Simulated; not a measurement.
Data:

NbIr:
```cif
data_IrNb
_chemical_formula_sum 'Nb1 Ir1'
_space_group_name_H-M_alt 'P4/mmm'
_space_group_IT_number 123
_space_group_name_Hall '-P 4 2'
_cell_length_a 2.82303
_cell_length_b 2.82303
_cell_length_c 3.83720
_cell_angle_alpha 90.000
_cell_angle_beta 90.000
_cell_angle_gamma 90.000
loop_
_atom_site_label
_atom_site_type_symbol
_atom_site_symmetry_multiplicity
_atom_site_Wyckoff_symbol
_atom_site_fract_x
_atom_site_fract_y
_atom_site_fract_z
_atom_site_occupancy
Nb1 Nb 1 d 0.50000 0.50000 0.50000 1
Ir1 Ir 1 a 0.00000 0.00000 0.00000 1
```

This is the LDA-relaxed structure.

Task: All from the unnamed program at the LDA level (PAW), unless another level is named. Estimate the formation energy from the elements (no fitted shifts).

Result: -0.54 eV/atom.

Task: Next, the density of states at the Fermi level?

Result: 0.78 states/eV per atom (mean over ±0.08 eV).

The workflow started from a Materials Project entry (that database holds measured and hypothetical structures alike); the Crystallography Open Database files this formula in space group No. 123, but the cells were not matched. Whether it is the stable phase at ambient conditions was not checked. Symmetry was held in the LDA relaxation; of distortions, only those at the zone centre were tested. No spin polarisation was allowed. The references are the lowest solids computed at this level, not always the standard phases. Scalar-relativistic: spin–orbit coupling is off unless named, which matters more the heavier the elements.

Potentials: the later of the program's two PAW sets.
